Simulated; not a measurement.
## Settings compared: FeSb2Se4

input.yaml:

```yaml
crystal:
  lattice:
    - [0.0, 5.83493271, 0.0]
    - [5.83493271, 0.0, 0.0]
    - [2.91746636, 2.91746636, -5.53064426]
  atoms:
    - { symbol: Se, position: [0.382, 0.361, 0.766] }
    - { symbol: Se, position: [0.639, 0.148, 0.234] }
    - { symbol: Se, position: [0.852, 0.873, 0.766] }
    - { symbol: Se, position: [0.127, 0.618, 0.234] }
    - { symbol: Fe, position: [0.25, 0.75, 0.5] }
    - { symbol: Sb, position: [0.75, 0.25, 0.5] }
    - { symbol: Sb, position: [0.0, 0.0, 0.0] }
  symmetry: { tolerance: 0.0003 }
kpoints:
  mp_grid: { grid: [4, 4, 4], shift: [0, 0, 0] }
magnetization:
  spin_polarized: false
scf:
  occupations: { method: fermi_dirac }
hamiltonian:
  pseudopotentials: { kind: paw }
  xc: r2scan
basis:
  ecutwfc: 500
output:
  forces: true
  stress: true
  eigenvalues: true
```

The command:

```bash
dft run input.yaml --threads 1 --pin off --max-ram 2560MiB --backend cpu --events-out ev --progress --plain --runs-dir out
```

Origin of the cell: a known structure type with other elements, at an estimated volume, so it need not be a known compound.

The smearing width isn't typed, so it takes its default of 0.1 eV.

Output of this run (shortened):

```
SCF iter   1: F=—  HF=-39391.538873 eV  Δρ=1.67e-2  dr2=6.64e-1  dr2_τ=5.67e-2  defer=4
SCF iter   2: F=—  HF=-39391.648637 eV  Δρ=1.38e-2  dr2=4.19e-1  dr2_τ=4.04e-3  defer=13
SCF iter   3: F=—  HF=-39391.665595 eV  Δρ=1.54e-2  dr2=3.40e-1  dr2_τ=6.97e-3  defer=13
SCF iter   4: F=—  HF=-39391.638648 eV  Δρ=3.14e-3  dr2=4.98e-3  dr2_τ=2.18e-4  defer=10
SCF iter   5: F=—  HF=-39391.638122 eV  Δρ=1.05e-3  dr2=3.82e-4  dr2_τ=3.08e-5  defer=10
SCF iter   6: F=—  HF=-39391.638984 eV  Δρ=1.38e-3  dr2=4.78e-3  dr2_τ=5.71e-5  defer=10
SCF iter   7: F=—  HF=-39391.638862 eV  Δρ=2.40e-4  dr2=1.06e-4  dr2_τ=2.04e-6  defer=10
SCF iter   8: F=—  HF=-39391.638868 eV  Δρ=8.13e-5  dr2=1.59e-5  dr2_τ=3.61e-7  defer=10
SCF iter   9: F=—  HF=-39391.638813 eV  Δρ=1.05e-4  dr2=1.93e-5  dr2_τ=1.57e-7  defer=10
SCF iter  10: F=—  HF=-39391.638813 eV  Δρ=3.23e-5  dr2=1.85e-6  dr2_τ=1.67e-8  defer=10
SCF iter  11: F=-39391.638813 eV  HF=-39391.638813 eV  Δρ=7.70e-6  dr2=4.77e-8  dr2_τ=2.22e-9
SCF 1 converged in 11 iterations: F = -39391.638813 eV  dr2 = 4.77e-8
SCF converged after 11 iterations
Free energy (F): -39391.638813 eV
Harris-Foulkes:  -39391.638813 eV  (|F-HF|=1.82e-8)
Internal energy: -39391.352047 eV  (E = F + TS)
E sigma→0 (E₀):  -39391.495430 eV
Entropy (-TS):   -0.286767 eV (-40.967 meV/atom)
Fermi energy:    8.924595 eV
--- Per-component energies (eV) ---
  E_band       = -2409.496041
  E_kinetic    = 1246.156436
  E_local      = -17226.827414  (includes V_loc(G=0)·N_el)
  E_nonlocal   = -1421.483294
  E_hartree    = 8127.853406
  E_xc         = -760.678945
  E_vxc        = -796.158548  (∫ρ·V_xc dr)
  E_paw        = -18286.508776  (= ΣΔE_a)
  E_vpaw       = -513.762291  (= ΣTr[D̂ρ^β])
  E_aug_tail   = -0.000575  (compensation charges beyond the density's cutoff)
  E_vtau       = 46.864320  (kinetic-family band-sum trace: ∫τ·v_τ [+ j·A + Jᵃ·Aᵃ] dr)
  E_ewald      = -11063.526403
  E_core_change = -6.336482  (= ΣΔE_core)
  E_smearing   = -0.286767  (= −TS)
  Σ components = -39391.638813   (vs F -39391.638813, Δ=0.00e0)
--- Forces (eV/Å), atoms counted from 1 ---
  atom   1  Se     3.538296    -0.587569     0.683699
  atom   2  Se    -0.587569    -3.538296    -0.683699
  atom   3  Se    -3.538296     0.587569     0.683699
  atom   4  Se     0.587569     3.538296    -0.683699
  atom   5  Fe    -0.000000     0.000000    -0.000000
  atom   6  Sb    -0.000000     0.000000    -0.000000
  atom   7  Sb     0.000000     0.000000    -0.000000
  max |Σ_I F_I| component: 3.40e-16 eV/Å
--- Stress (GPa, compression-positive) ---
        9.573795      -0.000038      -0.000000
        0.000038       9.573795      -0.000000
       -0.000000      -0.000000      10.743110
  P = ⅓ Tr σ = 9.9636 GPa (99.636 kbar)
```

The same input was run again with these changes:

1. `scf.initial_density.chi_scale` default → 0.0; `kpoints.mp_grid.grid` [4, 4, 4] → [3, 3, 3]; `basis.ecutwfc` 500 → "22.0 Ry"
2. `scf.mixing.algorithm` default → msr1; `scf.mixing.beta` default → 0.1
3. `accuracy` default → high; `scf.occupations.width` default → 0.1
4. `scf.occupations` { method: fermi_dirac } → { method: gaussian, width: 1.0 }; `scf.max_iter` default → 100

| run | end | SCF iterations | P (GPa) | max force component (eV/Å) | moment (μB) | ΔE(σ→0) (meV/atom) |
| --- | --- | --- | --- | --- | --- | --- |
| base | converged | 11 | 9.96 | 3.538 | – | 0 |
| 1 | converged | 16 | 10.08 | 3.524 | – | 97.29 |
| 2 | converged | 12 | 9.96 | 3.538 | – | 0.00 |
| 3 | converged | 15 | 9.96 | 3.538 | – | 0.00 |
| 4 | converged | 9 | 11.32 | 3.407 | – | -38.71 |

Energies are compared only where functional, datasets, charge and starting cell are the same.

Not properties of the system: run 1 (too coarse or loose: `kpoints.mp_grid.grid` = [3, 3, 3], `basis.ecutwfc` = "22.0 Ry"), run 4 (a smearing of electronvolts).

Caveats of the base run: no spin polarisation, so a magnetic state may lie lower; no spin-orbit coupling, though heavy elements are present; the k mesh is coarse if the cell is a metal.

Run 1: the cutoff lies below the datasets' advice.
Run 4: wide smearing.

Time of the base run: 50 s on 1 thread of Arm Neoverse V2, on a shared host, peak memory 0.91 GiB, from the program's own first density.
